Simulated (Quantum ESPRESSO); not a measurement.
# Electric field gradients in Al3GaN4 (changed cell)

```yaml
crystal:
  lattice:
    - [4.44545, 0.00000, 0.00000]
    - [0.00000, 4.44545, 0.00000]
    - [0.00000, 0.00000, 4.31341]
  atoms:
    - { symbol: Al, position: [0.50000, 0.50000, 0.00000] }
    - { symbol: Al, position: [0.00000, 0.50000, 0.50000] }
    - { symbol: Al, position: [0.50000, 0.00000, 0.50000] }
    - { symbol: Ga, position: [0.00000, 0.00000, 0.00000] }
    - { symbol: N, position: [0.74434, 0.74434, 0.25612] }
    - { symbol: N, position: [0.74434, 0.25566, 0.74388] }
    - { symbol: N, position: [0.25566, 0.25566, 0.25612] }
    - { symbol: N, position: [0.25566, 0.74434, 0.74388] }
```
The cell was made here from a computed Materials Project entry: strained by -2 % along the cube axis and by +1 % across it, atoms relaxed (PBE without dispersion, pw.x of a modified build of Quantum ESPRESSO, symmetry kept). The parent is Al3GaN4 in P-43m; whether this form has been observed was not checked. Stability against distortions was not tested.

Principal values are ordered |Vxx| ≤ |Vyy| ≤ |Vzz|, η = (Vxx − Vyy)/Vzz, and C_Q = eQVzz/h is given by its size. Cores are frozen. Against all-electron runs on small test molecules, this scheme's |Vzz| missed by −7 % on Al, −8 % on Ga, under 1 % on N.

Quadrupole moments taken as inputs (sizes, barn, from the tables of PySCF and pymatgen): ²⁷Al 0.1466, ⁶⁹Ga 0.171, ¹⁴N 0.0204.

### Question
What do the calculations give at each independent site (field gradients by the PAW reconstruction of the field gradient on a scalar-relativistic PBE ground state (Quantum ESPRESSO, JTH datasets), 25 Ha, k-mesh 5×5×5 through Γ)?

### Answer
```csv
site,site symmetry,Vzz (10²¹ V/m²),η_Q,∣C_Q∣ (MHz)
Al1 (atom 1),-42m,under 0.2,–,under 0.69 (²⁷Al)
"Al2 (atoms 2, 3)",222,-0.56,0.90,1.98 (²⁷Al)
Ga (atom 4),-42m,0.71,0.00,2.95 (⁶⁹Ga)
"N (atoms 5, 6, 7, 8)",m,1.93,0.11,0.95 (¹⁴N)
```
